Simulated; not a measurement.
Q: Each is relaxed and computed with plane-wave PAW r²SCAN. Which is the only one with a gap?
A. KAs2Rh2, I4/mmm (K on 2a, As on 4e, Rh on 4d)
B. Cs2KCoF6, Fm-3m (K on 4b, Cs on 8c, Co on 4a, F on 24e)
C. CoGe2, Cmce (Co on 8d, Ge on 8f, Ge on 8e)
D. CoP, Pnma (Co on 4c, P on 4c)

A: B, Cs2KCoF6, Fm-3m (K on 4b, Cs on 8c, Co on 4a, F on 24e). Cs2KCoF6: gap 2.64 eV; CoP: metal; KAs2Rh2: metal; CoGe2: metal. Standing as an ambient phase not checked: Cs2KCoF6, Fm-3m (K on 4b, Cs on 8c, Co on 4a, F on 24e); CoP, Pnma (Co on 4c, P on 4c); KAs2Rh2, I4/mmm (K on 2a, As on 4e, Rh on 4d); CoGe2, Cmce (Co on 8d, Ge on 8f, Ge on 8e). All cells were relaxed under the symmetry of their starts (and spin orders); stability against distortions was not tested throughout. Rows with no word on spin ran without spin polarisation. Scalar-relativistic: spin–orbit coupling is off unless named, which matters more the heavier the elements.

Potentials: the later of the program's two PAW sets.
